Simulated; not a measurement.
# CmP (NiAs-type structure)

Computed with an electronic-structure code (plane waves, PAW, 420 eV cutoff): PBE+U (U_eff = 4 eV on Cm 5f), scalar-relativistic, collinear spin, Γ-centred 8×8×4 mesh, 0.05 eV Gaussian smearing; PAW files: the program's generated set soft_2.

```yaml
crystal:
  lattice:
    - [4.05785, 0.00000, 0.00000]
    - [-2.02892, 3.51420, 0.00000]
    - [0.00000, 0.00000, 7.10938]
  atoms:
    - { symbol: Cm, position: [0.00000, 0.00000, 0.00000] }
    - { symbol: Cm, position: [0.00000, 0.00000, 0.50000] }
    - { symbol: P, position: [0.33333, 0.66667, 0.25000] }
    - { symbol: P, position: [0.66667, 0.33333, 0.75000] }
```

This is a trial structure: such lanthanide and actinide compounds mostly take the rock-salt structure.

The geometry is fixed. Moments are started on Cm in several ways. Signs follow the order of those atoms. q is the propagation vector of an order in a doubled cell, in units of this cell's reciprocal vectors; doubled cells take an equivalent mesh or are counted from a ferromagnetic run in the same cell, unless said otherwise. Energies count from the first row, the state in which the cell was relaxed.

The starts:
- ferromagnetic
- no spin polarisation
- antiferromagnetic in the cell, signs +-
- antiparallel, q = (0, 0, 1/2), signs ++--
- antiparallel, q = (0, 1/2, 0), signs ++--
- antiparallel, q = (0, 1/2, 1/2), signs ++--

Q: Which start ends lowest?

A: Lowest: ferromagnetic.

| start | largest typed moment (μB) | ΔE (meV/atom) | gap on the mesh (eV) | P (GPa) | final spin moments (μB) |
| --- | --- | --- | --- | --- | --- |
| ferromagnetic | 7.52* | 0.0 | metal | 0.0 | Cm 6.84; P -0.16 |
| no spin polarisation | 0.00 | 3432.4 | metal | -0.1 | none |
| antiferromagnetic in the cell, signs +- | 7.00* | 17.6 | metal | 0.5 | Cm 6.83, -6.83 |
| antiparallel, q = (0, 0, 1/2), signs ++-- | 7.00* | 9.2 | metal | 0.2 | Cm 6.84, -6.84; P -0.13, 0.13 |
| antiparallel, q = (0, 1/2, 0), signs ++-- | 7.00* | 12.4 | metal | 0.4 | Cm 6.83, -6.83; P 0.06, -0.06 |
| antiparallel, q = (0, 1/2, 1/2), signs ++-- | 7.00* | 18.4 | metal | 0.5 | Cm 6.82, -6.82 |

A star marks runs that didn't start from the typed moments alone: they went on from the state of an earlier run.

The program noted a lower state or an instability beside: antiferromagnetic in the cell, signs +-; antiparallel, q = (0, 0, 1/2), signs ++--; antiparallel, q = (0, 1/2, 0), signs ++--; antiparallel, q = (0, 1/2, 1/2), signs ++--. The lower rows of the table may be what it saw.

The row without spin polarisation prices the pairing of the open shell's electrons, in one of several fillings that the shell can take under U, not a magnetic ordering energy.

Only orders that fit these small cells were tried, so the real crystal's order may be another.

Hund's first rule gives Cm³⁺ with 7 f electrons 7 unpaired spins, a spin moment of 7 μB; the run has 6.84 μB on Cm (atomic spheres) and 7.07 f electrons on orthogonalised orbitals. The moment is close to the ion's, so in this run the shell is localised and nearly fully polarised.

These numbers lack spin–orbit coupling. Site moments are of spin, integrated over atomic spheres.

The open shells may stand above their lowest state.

Cost: 8 of the runs behind this (inputs of 4 to 8 atoms) took 14 s to 4.1 min of wall time each (median 79 s), on 2 threads (processor not recorded). Among them: PBE+U fixed-volume relaxation (4 atoms), 76 s; PBE+U single point (6 runs, 4 to 8 atoms), 14 s to 4.1 min each. Each time covers all that its run computed. The program was a development build.
